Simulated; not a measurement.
Input:

Input:
```yaml
crystal:
  lattice:
    - [1.72394, -5.24198, 0.0]
    - [1.72394, 5.24198, 0.0]
    - [0.0, 0.0, 4.32673]
  atoms:
    - { symbol: Te, position: [0.639, 0.361, 0.25] }
    - { symbol: Pt, position: [0.918, 0.082, 0.25] }
    - { symbol: Te, position: [0.361, 0.639, 0.75] }
    - { symbol: Pt, position: [0.082, 0.918, 0.75] }
kpoints:
  mp_grid: { grid: [7, 7, 6] }
basis: { xc_grid: 2 }
hamiltonian:
  xc: pbe
  pseudopotentials: { paw: { folder: ./paw }, kind: paw }
scf:
  occupations: { method: gaussian, width: 0.05 }
relax:
  f_tol: 0.02
  max_steps: 150
  cell: {}
output: { eigenvalues: true }
```

Output (shortened):

```
Pseudopotential: Te, paw, valence charge 16
Pseudopotential: Pt, paw, valence charge 18
Functional definition: PBE
Crystal: 4 atoms, lattice volume = 78.200 Å³
Basis set: ecut = 420 eV, 1543 PW (Γ), exchange–correlation on 80×80×60 points (8 copies of the dense FFT grid, shifted against one another)
Bands: 41, of which v1, the nominal top of the filled ones, is band 34 counted from 1 (33 counted from 0)
Symmetry: 8 space group operations
Space group: Cmcm (ITA 63), of the structure as read, at distance tolerance 4.3e-5 Å
k-points: 64 of 294
SCF 1 converged in 8 iterations: F = -39009.389231 eV  dr2 = 1.90e-8
relax step   1: F+E_penalty+E_count = -39009.38923065 eV  Δ(F+E_penalty+E_count) = +0.000e0 eV  max|allowed force component| = 1.071e0 eV/Å  Δτ_max = 0.0000 Å  P = +10.671 GPa  Ω = 78.200 Å³  (8 SCF iters, dr2 threshold 1.00e-7 eV, accepted)
Crystal: 4 atoms, lattice volume = 85.927 Å³
Basis set: ecut = 420 eV, 1653 PW (Γ), exchange–correlation on 80×80×60 points (8 copies of the dense FFT grid, shifted against one another)
SCF 2 converged in 6 iterations: F = -39009.702716 eV  dr2 = 7.08e-8
relax step   2: F+E_penalty+E_count = -39009.70271643 eV  Δ(F+E_penalty+E_count) = -3.135e-1 eV  max|allowed force component| = 4.121e-1 eV/Å  Δτ_max = 0.0888 Å  P = -3.730 GPa  Ω = 85.927 Å³  energy of the carried Pulay correction = -2.798e-3 eV  (6 SCF …
Crystal: 4 atoms, lattice volume = 85.674 Å³
Basis set: ecut = 420 eV, 1665 PW (Γ), exchange–correlation on 80×80×60 points (8 copies of the dense FFT grid, shifted against one another)
SCF 3 converged in 6 iterations: F = -39009.843472 eV  dr2 = 1.96e-7
relax step   3: F+E_penalty+E_count = -39009.84347191 eV  Δ(F+E_penalty+E_count) = -1.408e-1 eV  max|allowed force component| = 5.372e-1 eV/Å  Δτ_max = 0.0656 Å  P = -2.871 GPa  Ω = 85.674 Å³  energy of the carried Pulay correction = -2.711e-3 eV  (6 SCF …
Crystal: 4 atoms, lattice volume = 84.242 Å³
Basis set: ecut = 420 eV, 1655 PW (Γ), exchange–correlation on 80×80×60 points (8 copies of the dense FFT grid, shifted against one another)
SCF 4 converged in 6 iterations: F = -39009.951505 eV  dr2 = 6.43e-8
relax step   4: F+E_penalty+E_count = -39009.95150535 eV  Δ(F+E_penalty+E_count) = -1.080e-1 eV  max|allowed force component| = 2.673e-1 eV/Å  Δτ_max = 0.0415 Å  P = -0.680 GPa  Ω = 84.242 Å³  energy of the carried Pulay correction = -2.211e-3 eV  (6 SCF …
Crystal: 4 atoms, lattice volume = 84.190 Å³
Basis set: ecut = 420 eV, 1643 PW (Γ), exchange–correlation on 80×80×60 points (8 copies of the dense FFT grid, shifted against one another)
SCF 5 converged in 6 iterations: F = -39009.988558 eV  dr2 = 4.41e-8
relax step   5: F+E_penalty+E_count = -39009.98855849 eV  Δ(F+E_penalty+E_count) = -3.705e-2 eV  max|allowed force component| = 1.598e-1 eV/Å  Δτ_max = 0.0275 Å  P = -0.397 GPa  Ω = 84.190 Å³  energy of the carried Pulay correction = -2.192e-3 eV  (6 SCF …
Crystal: 4 atoms, lattice volume = 83.920 Å³
Basis set: ecut = 420 eV, 1663 PW (Γ), exchange–correlation on 80×80×60 points (8 copies of the dense FFT grid, shifted against one another)
SCF 6 converged in 6 iterations: F = -39009.994287 eV  dr2 = 1.71e-7
relax step   6: F+E_penalty+E_count = -39009.99428713 eV  Δ(F+E_penalty+E_count) = -5.729e-3 eV  max|allowed force component| = 6.677e-2 eV/Å  Δτ_max = 0.0329 Å  P = +0.327 GPa  Ω = 83.920 Å³  energy of the carried Pulay correction = -2.097e-3 eV  (6 SCF …
Crystal: 4 atoms, lattice volume = 84.076 Å³
Basis set: ecut = 420 eV, 1659 PW (Γ), exchange–correlation on 80×80×60 points (8 copies of the dense FFT grid, shifted against one another)
SCF 7 converged in 6 iterations: F = -39009.995943 eV  dr2 = 1.38e-8
relax step   7: F+E_penalty+E_count = -39009.99594251 eV  Δ(F+E_penalty+E_count) = -1.655e-3 eV  max|allowed force component| = 9.238e-3 eV/Å  Δτ_max = 0.0088 Å  P = +0.058 GPa  Ω = 84.076 Å³  energy of the carried Pulay correction = -2.152e-3 eV  (6 SCF …
Crystal: 4 atoms, lattice volume = 84.174 Å³
SCF 8 converged in 6 iterations: F = -39009.995960 eV  dr2 = 3.23e-10
relax step   8: F+E_penalty+E_count = -39009.99596039 eV  Δ(F+E_penalty+E_count) = -1.788e-5 eV  max|allowed force component| = 5.139e-3 eV/Å  Δτ_max = 0.0025 Å  P = -0.056 GPa  Ω = 84.174 Å³  energy of the carried Pulay correction = -2.187e-3 eV  (6 SCF …
Crystal: 4 atoms, lattice volume = 84.121 Å³
SCF 9 converged in 6 iterations: F = -39009.995987 eV  dr2 = 3.43e-11
relax step   9: F+E_penalty+E_count = -39009.99598653 eV  Δ(F+E_penalty+E_count) = -2.614e-5 eV  max|allowed force component| = 3.522e-3 eV/Å  Δτ_max = 0.0009 Å  P = +0.019 GPa  Ω = 84.121 Å³  energy of the carried Pulay correction = -2.168e-3 eV  (6 SCF …
Crystal: 4 atoms, lattice volume = 84.121 Å³
Basis set: ecut = 420 eV, 1663 PW (Γ), exchange–correlation on 80×80×54 points (8 copies of the dense FFT grid, shifted against one another)
SCF 10 converged in 7 iterations: F = -39010.005786 eV  dr2 = 9.72e-12
relax step  10: F+E_penalty+E_count = -39010.00578570 eV  Δ(F+E_penalty+E_count) = -9.799e-3 eV  max|allowed force component| = 3.937e-3 eV/Å  Δτ_max = 0.0000 Å  P = +0.246 GPa  Ω = 84.121 Å³  stress off target by 6.72e-1 GPa  SCF on the basis re-selected at …
Crystal: 4 atoms, lattice volume = 84.247 Å³
Basis set: ecut = 420 eV, 1651 PW (Γ), exchange–correlation on 80×80×54 points (8 copies of the dense FFT grid, shifted against one another)
SCF 11 converged in 6 iterations: F = -39010.007137 eV  dr2 = 8.79e-10
relax step  11: F+E_penalty+E_count = -39010.00713715 eV  Δ(F+E_penalty+E_count) = -1.351e-3 eV  max|allowed force component| = 5.008e-3 eV/Å  Δτ_max = 0.0025 Å  P = +0.104 GPa  Ω = 84.247 Å³  energy of the carried Pulay correction = -3.836e-5 eV  (6 SCF …
Crystal: 4 atoms, lattice volume = 84.306 Å³
SCF 12 converged in 6 iterations: F = -39010.007235 eV  dr2 = 1.69e-10
relax step  12: F+E_penalty+E_count = -39010.00723545 eV  Δ(F+E_penalty+E_count) = -9.830e-5 eV  max|allowed force component| = 1.711e-3 eV/Å  Δτ_max = 0.0014 Å  P = +0.001 GPa  Ω = 84.306 Å³  energy of the carried Pulay correction = -5.652e-5 eV  (6 SCF …
Crystal: 4 atoms, lattice volume = 84.306 Å³
SCF 13 converged in 8 iterations: F = -39010.007288 eV  dr2 = 3.97e-15
relax step  13: F+E_penalty+E_count = -39010.00728773 eV  Δ(F+E_penalty+E_count) = -5.228e-5 eV  max|allowed force component| = 1.701e-3 eV/Å  Δτ_max = 0.0000 Å  P =  0.000 GPa  Ω = 84.306 Å³  stress off target by 1.75e-2 GPa  SCF on the basis re-selected at …
SCF converged after 8 iterations
Stability not checked: this state was not tested for a lower state beside it, because too few of the mixer's solves of this state at the end of the SCF gave a …
Free energy (F): -39010.007288 eV
Harris-Foulkes:  -39010.007288 eV  (|F-HF|=7.28e-12)
Internal energy: -39010.005600 eV  (E = F + TS)
E sigma→0 (E₀):  -39010.006444 eV
Entropy (-TS):   -0.001688 eV (-0.422 meV/atom)
Fermi energy:    16.322259 eV
--- Per-component energies (eV) ---
  E_band       = -813.662155
  E_kinetic    = 1541.970519
  E_local      = -6194.891451  (includes V_loc(G=0)·N_el)
  E_nonlocal   = 536.749217
  E_hartree    = 2735.764683
  E_xc         = -711.345720
  E_vxc        = -748.791832  (∫ρ·V_xc dr)
  E_paw        = -28306.542202  (= ΣΔE_a)
  E_vpaw       = -1420.230414  (= ΣTr[D̂ρ^β])
  E_aug_tail   = 0.002438  (compensation charges beyond the density's cutoff)
  E_ewald      = -8611.713084
  E_smearing   = -0.001688  (= −TS)
  E_closure    = 0.000000  (closes the sum)
  Σ components = -39010.007288   (vs F -39010.007288, Δ=0.00e0)
--- Forces (eV/Å), atoms counted from 1 ---
  atom   1  Te     0.00000000     0.00170092     0.00000000
  atom   2  Pt     0.00000000     0.00065167     0.00000000
  atom   3  Te     0.00000000    -0.00170092     0.00000000
  atom   4  Pt     0.00000000    -0.00065167     0.00000000
  max |Σ_I F_I| component: 2.78e-17 eV/Å
--- Stress (GPa, compression-positive) ---
        0.002983       0.000000       0.000000
        0.000000      -0.017506       0.000000
        0.000000       0.000000       0.014458
  P = ⅓ Tr σ =  0.0000 GPa ( 0.000 kbar)
--- Band table (eV; the first three rows and the last of 64) ---
  k-point 0: bands = ["-81.9635", "-81.9595", "-36.2090", "-36.1585", "-36.1483", "-36.1224", "-36.1136", "-36.1126", "-21.4837", "-21.4831", "-21.4801", "-21.4722", "-21.4714", "-21.4596", "-21.4587", "-21.4552", "-21.4542", "-21.4526", "2.3370", "4.7782", …
  k-point 1: bands = ["-81.9632", "-81.9598", "-36.2074", "-36.1698", "-36.1390", "-36.1218", "-36.1149", "-36.1133", "-21.4837", "-21.4830", "-21.4799", "-21.4731", "-21.4704", "-21.4580", "-21.4575", "-21.4566", "-21.4532", "-21.4523", "2.5751", "4.8283", …
  k-point 2: bands = ["-81.9625", "-81.9605", "-36.2028", "-36.1838", "-36.1293", "-36.1200", "-36.1182", "-36.1152", "-21.4834", "-21.4829", "-21.4791", "-21.4752", "-21.4677", "-21.4600", "-21.4550", "-21.4544", "-21.4520", "-21.4516", "3.2382", "4.7408", …
  k-point 63: bands = ["-81.9615", "-81.9615", "-36.1958", "-36.1958", "-36.1222", "-36.1222", "-36.1176", "-36.1176", "-21.4828", "-21.4828", "-21.4771", "-21.4771", "-21.4643", "-21.4643", "-21.4532", "-21.4532", "-21.4514", "-21.4514", "4.3625", "4.3625", …
--- Relaxed structure (11 steps of the walk, 11 accepted, 2 SCFs on fresh bases) ---
  F+E_penalty+E_count = -39010.00728773 eV   max|allowed force component| = 1.701e-3 eV/Å   (the final SCF, on the basis selected at the relaxed cell)
  cell:  # Å, volume = 84.3060 Å³
    - [1.9956024377328392, -5.370083896241819, 0.0]
    - [1.9956024377328392, 5.370083896241819, 0.0]
    - [0.0, 0.0, 3.9334455066968363]
  atoms:
    - { symbol: Te, position: [0.6442246914624973, 0.35577530853750294, 0.25000000000000006] }
    - { symbol: Pt, position: [0.8963875397975969, 0.10361246020240339, 0.25000000000000006] }
    - { symbol: Te, position: [0.35577530853750294, 0.6442246914624973, 0.7500000000000002] }
    - { symbol: Pt, position: [0.10361246020240339, 0.8963875397975969, 0.7500000000000002] }
```

Cost: around 4 core-minutes (rough) on shared cores.

The start of the workflow was typed in or built on a structure type; neither database checked (COD, Materials Project) lists it. COD files the formula under space group No. 166, 194, so this cell is another polymorph or a model. Whether it is the stable phase at ambient conditions was not checked. Symmetry was held in the PBE relaxation; whether a distortion lowers the energy is not shown. The run is not spin-polarised. Scalar-relativistic: spin–orbit coupling is off unless named, which matters more the heavier the elements.

Potentials: the earlier of the program's two PAW sets.

The program is a plane-wave DFT code.
